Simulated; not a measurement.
A starting guess for InAs:

```
CELL_PARAMETERS angstrom
      4.12679     0.00000     0.00000
     -2.06340     3.57391     0.00000
      0.00000     0.00000     5.75174
ATOMIC_POSITIONS crystal
  In 0.00000 0.00000 0.00000
  In 0.00000 0.00000 0.50000
  As 0.33333 0.66667 0.25000
  As 0.66667 0.33333 0.75000
```

Question: What pressure does the unnamed program at the PBE level (PAW) find here?

Answer: 13.5 GPa.

Question: Cell and atoms are relaxed under the start's symmetry. What changes?

Answer: The volume grows by 13.7 % and the energy changes by -242 meV/atom; space group P6_3/mmc. Structure at the end of this first relaxation, on a coarse k-mesh:
```
CELL_PARAMETERS angstrom
      4.01859     0.00000     0.00000
     -2.00930     3.48020     0.00000
      0.00000     0.00000     6.89376
ATOMIC_POSITIONS crystal
  In 0.00000 0.00000 0.00000
  In 0.00000 0.00000 0.50000
  As 0.33333 0.66667 0.25000
  As 0.66667 0.33333 0.75000
```

A made-up cell: these elements were put on the sites of a structure type; neither database checked (COD, Materials Project) lists it. It is not the phase usual at ambient conditions (space group No. 216). The PBE relaxation kept the symmetry of its start; whether a distortion lowers the energy is not shown.

Potentials: the later of the program's two PAW sets.
